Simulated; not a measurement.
BaSi:
```cif
data_Ba4Si4
_chemical_formula_sum 'Ba4 Si4'
_space_group_name_H-M_alt 'Cmcm'
_space_group_IT_number 63
_space_group_name_Hall '-C 2c 2'
_cell_length_a 5.02816
_cell_length_b 12.11888
_cell_length_c 4.14298
_cell_angle_alpha 90.000
_cell_angle_beta 90.000
_cell_angle_gamma 90.000
loop_
_space_group_symop_operation_xyz
  'x, y, z'
  '-x, -y, -z'
  '-x, -y, z+1/2'
  'x, y, -z+1/2'
  'x, -y, -z'
  '-x, y, z'
  '-x, y, -z+1/2'
  'x, -y, z+1/2'
  'x+1/2, y+1/2, z'
  '-x+1/2, -y+1/2, -z'
  '-x+1/2, -y+1/2, z+1/2'
  'x+1/2, y+1/2, -z+1/2'
  'x+1/2, -y+1/2, -z'
  '-x+1/2, y+1/2, z'
  '-x+1/2, y+1/2, -z+1/2'
  'x+1/2, -y+1/2, z+1/2'
loop_
_atom_site_label
_atom_site_type_symbol
_atom_site_symmetry_multiplicity
_atom_site_Wyckoff_symbol
_atom_site_fract_x
_atom_site_fract_y
_atom_site_fract_z
_atom_site_occupancy
Ba1 Ba 4 c 0.00000 0.13946 0.25000 1
Si1 Si 4 c 0.00000 0.44237 0.25000 1
```
(The calculation used a cell of 4 atoms; values per cell refer to that cell.)

Relaxed at zero pressure with plane-wave PAW PBE.

Question: The volume is raised by 3 % and shape and atoms relax at that volume. What pressure results, and how do the axes share the change?

Answer: -0.9 GPa; a 0.7 %, b 1.5 %, c 0.8 %; the energy rises by 3 meV/atom.

Question: Give the new structure.

Answer: 
Space group Cmcm (No. 63); a = 5.061 Å, b = 12.299 Å, c = 4.177 Å, α = 90.00°, β = 90.00°, γ = 90.00°

```
atom  site  symmetry       x       y       z
----  ----  --------  ------  ------  ------
Ba      4c       m2m  0.0000  0.1377  0.2500
Si      4c       m2m  0.0000  0.4429  0.2500
```

The phase is kept; no other phase was compared at this pressure.

The workflow started from an entry of the Crystallography Open Database (COD). Whether it is the stable phase at ambient conditions was not checked. The PBE relaxation kept the symmetry of its start; whether a distortion lowers the energy is not shown. Scalar-relativistic: spin–orbit coupling is off unless named, which matters more the heavier the elements.

Potentials: the later of the program's two PAW sets.
